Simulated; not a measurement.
LuSi2Os2 single point

The input, for the program (plane waves, PAW):

```yaml
crystal:
  lattice:
    - [-2.146178, 6.419901, 4.960012]
    - [4.127864, -0.073444, 0.02403]
    - [1.99929, 1.99719, -4.838899]
  atoms:
    - { symbol: Os, position: [0.393662, 0.274509, 0.82065] }
    - { symbol: Os, position: [0.85671, 0.266712, 0.374712] }
    - { symbol: Os, position: [0.130174, 0.748507, 0.63943] }
    - { symbol: Os, position: [0.633653, 0.796584, 0.182651] }
    - { symbol: Lu, position: [0.020369, 0.074864, 0.96909] }
    - { symbol: Lu, position: [0.508017, 0.059412, 0.467437] }
    - { symbol: Si, position: [0.157865, 0.382425, 0.410593] }
    - { symbol: Si, position: [0.702912, 0.363171, 0.008677] }
    - { symbol: Si, position: [0.338479, 0.607818, 0.094353] }
    - { symbol: Si, position: [0.843882, 0.730907, 0.58601] }
kpoints:
  mp_grid: { grid: [3, 5, 4], shift: [0.0, 0.5, 0.0] }
magnetization:
  spin_polarized: false
scf:
  occupations: { method: fermi_dirac }
  lower_state_search: "off"
  max_iter: 200
hamiltonian:
  pseudopotentials: { kind: paw }
  xc: pbe
basis:
  ecutwfc: 420
  fft_grid_basis: typed
output:
  forces: true
  stress: true
  eigenvalues: true
  bader: true
  populations: true
  elf: true
  write_potential: true
  volumetric_format: npy
  dos:
    e_range: [-12, 8]
    de: 0.05
    projected: { site_lists: { Lu: [Lu], Os: [Os], Si: [Si] } }
checkpoint:
  read: saved_state
```

The run starts from an earlier solution of this cell. 

Excerpt of what it printed:

```
Lu: projections on atomic orbitals take those of the free atom [Kr 4d10] 4f14 5s2 5p6 5d1 6s2, of charge +0.00 (hamiltonian.pseudopotentials.projection_atoms); the dataset's partial waves leave at most 5.1e-5 of an orbital's norm unspanned inside its sphere
Pseudopotentials: kind: paw
Pseudopotential: Os, paw, valence charge 16, recommended cutoff 420 eV (normal), Os.paw
Pseudopotential: Lu, paw, valence charge 25, recommended cutoff 420 eV (normal), Lu.paw
Pseudopotential: Si, paw, valence charge 4, recommended cutoff 420 eV (normal), Si.paw
Functional definition: PBE
  exchange = pbe_x(kappa = kappa, mu = beta*pi^2/3)
  correlation = pbe_c(beta = beta)
Crystal: 10 atoms, lattice volume = 169.501 Å³
Basis set: ecut = 420 eV, 3315 PW (Γ), exchange–correlation on 120×60×80 points (8 copies of the dense FFT grid, shifted against one another)
Bands: 78, of which v1, the nominal top of the filled ones, is band 65 counted from 1 (64 counted from 0)
Symmetry: 1 space group operations
Space group: P1 (ITA 1), of the structure as read, at distance tolerance 5.5e-5 Å
k-points: 31 of 60 (time reversal used)
Initial density: read from a saved state, or passed on in memory by an earlier SCF of this step, an earlier step, the calling program or the single point that the run made first
Functional: x = pbe(κ = 0.804, μ = 0.2195), c = pbe(β = 0.0667)
Free energy (F): -77548.1000 eV
Harris-Foulkes:  -77548.1000 eV  (|F-HF|=2.75e-8)
Internal energy: -77547.9308 eV  (E = F + TS)
E sigma→0 (E₀):  -77548.0154 eV
Entropy (-TS):   -0.1692 eV (-16.922 meV/atom)
Fermi energy:    16.4180 eV
--- Per-component energies (eV) ---
  E_band       = -522.0037
  E_kinetic    = 3279.7583
  E_local      = -19481.9168  (includes V_loc(G=0)·N_el)
  E_nonlocal   = 1249.6660
  E_hartree    = 8215.2675
  E_xc         = -1734.9277
  E_vxc        = -1854.1303  (∫ρ·V_xc dr)
  E_paw        = -52849.1635  (= ΣΔE_a)
  E_vpaw       = -145.9220  (= ΣTr[D̂ρ^β])
  E_aug_tail   = -0.0002  (compensation charges beyond the density's cutoff)
  E_ewald      = -16226.6144
  E_smearing   = -0.1692  (= −TS)
--- Forces (eV/Å), atoms counted from 1 ---
  atom   1  Os     1.2258     0.1747    -2.6083
  atom   2  Os     6.1419     8.8034    -0.9796
  atom   3  Os     0.3955     1.1740     1.4718
  atom   4  Os    -5.5774    -2.2839     0.5311
  atom   5  Lu    -0.1349     0.5305    -1.0604
  atom   6  Lu    -0.1253     0.3746    -1.7010
  atom   7  Si     0.0326     1.5513     0.2583
  atom   8  Si     2.7289    -7.8097     6.1882
  atom   9  Si     0.5857    -2.4611     1.5333
  atom  10  Si    -5.2727    -0.0537    -3.6334
--- Stress (GPa, compression-positive) ---
        8.7745       4.9458       6.5586
        4.9458      13.4232      -7.1893
        6.5586      -7.1893       4.8604
  P = ⅓ Tr σ = 9.0194 GPa (90.194 kbar)
--- Löwdin populations: 10 sites ---
  site symbol       q [e]
     0     Os     15.7871
     1     Os     15.8715
     2     Os     15.8033
     3     Os     15.8087
     4     Lu     24.7024
     5     Lu     24.7138
     6     Si      4.1418
     7     Si      4.0425
     8     Si      4.1203
     9     Si      4.0840
  spilling = 0.0071 (of n_electrons = 130.0000)
--- Bader charges: 10 sites ---
  site symbol  charge [e]  shift [e]
     0     Os     -0.9975     0.0032
     1     Os     -1.9801     0.0178
     2     Os     -1.3961     0.0179
     3     Os     -1.4387     0.0337
     4     Lu      1.6629     0.0000
     5     Lu      1.6585     0.0001
     6     Si      0.3229     0.0119
     7     Si      1.1167     0.0191
     8     Si      0.1700     0.0122
     9     Si      0.8814     0.0294
```

Origin: a strained cell with displaced atoms, so it need not be a known compound. Caveats: the k mesh is coarse if the cell is a metal; atoms or cell far from equilibrium.

Timing: the run behind this (10 atoms in its input) took 3.7 min of wall time on 2 threads (processor not recorded). The program was a development build.
